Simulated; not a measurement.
A distorted cell of MoSe₂ (2H-MoS2 type, space group P6_3/mmc):

```
MoSe2
1.0
    3.22780     0.00000     0.00000
   -1.61390     2.79535     0.00000
    0.00000     0.00000    12.34694
Mo Se
2 4
Direct
  0.33333   0.66667   0.25000
  0.66667   0.33333   0.75000
  0.33333   0.66667   0.61470
  0.66667   0.33333   0.11470
  0.66667   0.33333   0.38530
  0.33333   0.66667   0.95252
```

All values below come from PBEsol-D3(BJ) (plane waves to 420 eV, PAW, scalar-relativistic). k mesh 9×9×3 (Γ-centred), Fermi-Dirac smearing 0.05 eV. E stands for the smeared free energy. Compression counts positive. As the smearing reaches across the gap at some points, energies and forces of such displacements shift with the k mesh and the smearing. MoSe2 is run without spin polarisation. MoSe2 was relaxed with its symmetry unable to fall.

What forces act on the atoms (eV/Å, Cartesian)?


```
atom     Fx     Fy      Fz
----  -----  -----  ------
Mo1   0.000  0.000   0.451
Mo2   0.000  0.000   2.303
Se3   0.000  0.000   0.834
Se4   0.000  0.000   1.221
Se5   0.000  0.000   0.016
Se6   0.000  0.000  -4.825
```

Give the stress tensor in GPa and the pressure.


```
   -3.1      0.0      0.0
    0.0     -3.1      0.0
    0.0      0.0     -6.8
```
The pressure, a third of the trace, is -4.4 GPa.

In it atom 6 sits (0.000, 0.000, 0.830) Å away from its relaxed site. What is its energy relative to the relaxed cell?

2833 meV/cell.

(For displaced atoms, the force is minus the slope of the energy, and its curvature is a force constant, which sets phonon frequencies.)
